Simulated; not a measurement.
ZrSe2 (CdI2 type)

```cif
data_Se2Zr
_chemical_formula_sum 'Zr1 Se2'
_space_group_name_H-M_alt 'P 1'
_space_group_IT_number 1
_cell_length_a 3.78848
_cell_length_b 3.78848
_cell_length_c 6.18158
_cell_angle_alpha 90.000
_cell_angle_beta 90.000
_cell_angle_gamma 120.000
loop_
_space_group_symop_operation_xyz
  'x, y, z'
loop_
_atom_site_label
_atom_site_type_symbol
_atom_site_fract_x
_atom_site_fract_y
_atom_site_fract_z
_atom_site_occupancy
Zr1 Zr 0.00000 0.00000 0.00000 1
Se1 Se 0.33333 0.66667 0.25374 1
Se2 Se 0.66667 0.33333 0.74626 1
```

This relaxed cell (volume V₀) is scaled evenly in all directions, its shape held. The atoms relax within the cell's symmetry.

The numbers are results of r2SCAN+rVV10 (plane waves to 500 eV, PAW, scalar-relativistic), not measurements. k mesh 11×11×6 (Γ-centred), Fermi-Dirac smearing 0.05 eV. The energy includes the smearing's −TS. With the shape held, the modulus is that of even scaling; a crystal free to change shape is softer. ZrSe2 is run without spin polarisation. ZrSe2 was relaxed with its symmetry unable to fall. ΔE is measured from the relaxed starting cell.

```
V (Å³/atom)  ΔE (meV/atom)
-----------  -------------
23.051                38.9
23.563                23.9
24.075                12.9
24.587                 5.5
25.100                 1.3
25.612                 0.0
26.124                 1.2
26.636                 4.7
27.148                10.3
27.661                17.7
28.173                26.7
```

Task: What is the fitted pressure derivative B₀′?

Result: 4.6.

Task: What bulk modulus at fixed cell shape B₀ follows from a third-order Birch-Murnaghan fit?

Result: 39.9 GPa. Check by three points about V = 25.612 Å³/atom, step 0.512: d²E/dV² ≈ (1.3 − 2·0.0 + 1.2) meV / 0.512² = 0.00953 eV/Å⁶, and V·d²E/dV² × 160.2 = 39.1 GPa.

(Under strain, the slope of the energy per volume gives the stress and its curvature an elastic modulus.)
